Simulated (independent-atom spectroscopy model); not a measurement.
# Simulated characterisation of IrO₂

Density 11.66 g/cm³ (nominal value); formula mass 224 g/mol; mass fractions Ir 85.7 %, O 14.3 %.

**Ion backscattering.** Calculated for a thin film: kinematic factor at the mean atomic weight, Rutherford cross section in the laboratory frame with L'Ecuyer screening, area = atoms × cross section. Energy loss, isotope splitting and nuclear resonances are left out, resolution is ideal, and atoms about as light as the ion give no peak.

Conditions: 2.3 MeV ⁴He ions, scattering angle 160°.

| energy (keV) | assignment | relative intensity | kinematic factor | cross section (b/sr) |
| --- | --- | --- | --- | --- |
| 853 | O | 1.9 | 0.3708 | 0.0590 |
| 2121 | Ir | 100.0 | 0.9224 | 6.08 |

**Neutron scattering length density.** Calculated from tabulated bound coherent scattering lengths (real part) and cross sections, with absorption scaled as 1/v; nuclear scattering only. The compound holds a resonant absorber, so the scattering length and the 1/v rule are uncertain.

Wavelength 6 Å.

- Scattering length density: 6.96 × 10⁻⁶ Å⁻²
- Absorption coefficient: 44.4 cm⁻¹
- Incoherent coefficient: 0 cm⁻¹
- N × coherent cross section (no crystal structure): 0.707 cm⁻¹
- 1/e length, absorption and incoherent: 0.225 mm
- X-ray scattering length density at Cu Kα (rₑNΣf₁, Henke): 78.3 × 10⁻⁶ Å⁻²

**Ion backscattering.** Simulated ion backscattering from a thin film (Rutherford cross sections with L'Ecuyer screening, mean atomic weights, no energy loss or resonances); ideal resolution, and atoms about as light as the ion give no peak.

Conditions: 2 MeV ⁴He ions, scattering angle 150°.

```
energy (keV)  assignment  relative intensity  kinematic factor  cross section (b/sr)
         770           O                 2.0            0.3848                0.0850
        1850          Ir               100.0            0.9252                  8.68
```

**Neutron scattering length density.** Computed from tabulated neutron scattering lengths and cross sections; absorption goes as the wavelength, and magnetic scattering is left out. The compound holds a resonant absorber, so the scattering length and the 1/v rule are uncertain.

Wavelength 4 Å.

| Item | Value |
| --- | --- |
| Scattering length density | 6.96 × 10⁻⁶ Å⁻² |
| Absorption coefficient | 29.6 cm⁻¹ |
| Incoherent coefficient | 0 cm⁻¹ |
| N × coherent cross section (no crystal structure) | 0.707 cm⁻¹ |
| 1/e length, absorption and incoherent | 0.338 mm |
| X-ray scattering length density at Cu Kα (rₑNΣf₁, Henke) | 78.3 × 10⁻⁶ Å⁻² |

**Neutron scattering length density.** Computed from tabulated neutron scattering lengths and cross sections; absorption goes as the wavelength, and magnetic scattering is left out. The compound holds a resonant absorber, so the scattering length and the 1/v rule are uncertain.

Wavelength 4.75 Å.

- Scattering length density: 6.96 × 10⁻⁶ Å⁻²
- Absorption coefficient: 35.2 cm⁻¹
- Incoherent coefficient: 0 cm⁻¹
- N × coherent cross section (no crystal structure): 0.707 cm⁻¹
- 1/e length, absorption and incoherent: 0.284 mm
- X-ray scattering length density at Cu Kα (rₑNΣf₁, Henke): 78.3 × 10⁻⁶ Å⁻²

**Neutron scattering length density.** Computed from tabulated neutron scattering lengths and cross sections; absorption goes as the wavelength, and magnetic scattering is left out. The compound holds a resonant absorber, so the scattering length and the 1/v rule are uncertain.

Wavelength 10 Å.

```
Scattering length density                                : 6.96 × 10⁻⁶ Å⁻²
Absorption coefficient                                   : 74.0 cm⁻¹
Incoherent coefficient                                   : 0 cm⁻¹
N × coherent cross section (no crystal structure)        : 0.707 cm⁻¹
1/e length, absorption and incoherent                    : 0.135 mm
X-ray scattering length density at Cu Kα (rₑNΣf₁, Henke) : 78.3 × 10⁻⁶ Å⁻²
```

**Ion backscattering.** Simulated ion backscattering from a thin film (Rutherford cross sections with L'Ecuyer screening, mean atomic weights, no energy loss or resonances); ideal resolution, and atoms about as light as the ion give no peak.

Conditions: 0.2 MeV ¹H ions, scattering angle 150°.

```
energy (keV)  assignment  relative intensity  kinematic factor  cross section (b/sr)
       158.1           O                 2.3            0.7903                  2.36
       196.1          Ir               100.0            0.9806                   203
```

**Neutron scattering length density.** Computed from tabulated neutron scattering lengths and cross sections; absorption goes as the wavelength, and magnetic scattering is left out. The compound holds a resonant absorber, so the scattering length and the 1/v rule are uncertain.

Wavelength 1.798 Å.

```
Scattering length density                                : 6.96 × 10⁻⁶ Å⁻²
Absorption coefficient                                   : 13.3 cm⁻¹
Incoherent coefficient                                   : 0 cm⁻¹
N × coherent cross section (no crystal structure)        : 0.707 cm⁻¹
1/e length, absorption and incoherent                    : 0.751 mm
X-ray scattering length density at Cu Kα (rₑNΣf₁, Henke) : 78.3 × 10⁻⁶ Å⁻²
```
